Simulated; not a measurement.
## AlFe: from a starting cell to a relaxed one

The start is a generated cell, AlFe built in the AFLOW prototype AB_oC8_63_c_c (B33, as in CrB). A full variable-cell relaxation at zero pressure is run with PBE (plane waves to 420 eV, PAW, scalar-relativistic). The first steps use a coarse 11×11×10 k-mesh.

Initial structure:
```
CELL_PARAMETERS angstrom
      1.64164    -4.33809     0.00000
      1.64164     4.33809     0.00000
      0.00000     0.00000     3.23522
ATOMIC_POSITIONS crystal
  Fe 0.56400 0.43600 0.25000
  Fe 0.43600 0.56400 0.75000
  Al 0.85475 0.14525 0.25000
  Al 0.14525 0.85475 0.75000
```
Spin-polarised start, with parallel moments on Fe.

### Question
How much energy is released per atom?

### Answer
0.61 eV/atom.

### Question
How does the volume per atom move from start to end?

### Answer
+12.5 %, from 11.52 to 12.96 Å³/atom.

### Question
How do the shortest distances between atoms change?

### Answer
The closest pairs of elements (up to four, under 3.6 Å), start → end: Fe–Fe 1.96 → 2.39 Å; Al–Fe 2.41 → 2.58 Å; Al–Al 2.94 → 2.64 Å.

### Question
Is the relaxed structure metallic? Give its gap.

### Answer
Zero (metallic).

### Question
What magnetic moments remain?

### Answer
Net 0.89 μB/atom, ferromagnetic.

The space group stays Cmcm (No. 63) (the run could not lower it), with 4 atoms in the primitive magnetic cell. Final values are on a 17×17×11 k-mesh of the relaxed cell. The start holds a very short contact (Fe–Fe 1.96 Å). Spin state reached: ferromagnetic (net 0.89 μB/atom), from parallel starting moments; other spin orders were not run from this start.

The run could not lose the symmetry of its start: the end is stationary, and may be a saddle point rather than a minimum.

The relaxed structure here is a generated cell of AlFe: the first start was made by placing the elements on the sites of a structure type, and the end was not matched to a known phase here, so it may be hypothetical. Known forms of AlFe include space group No. 221.
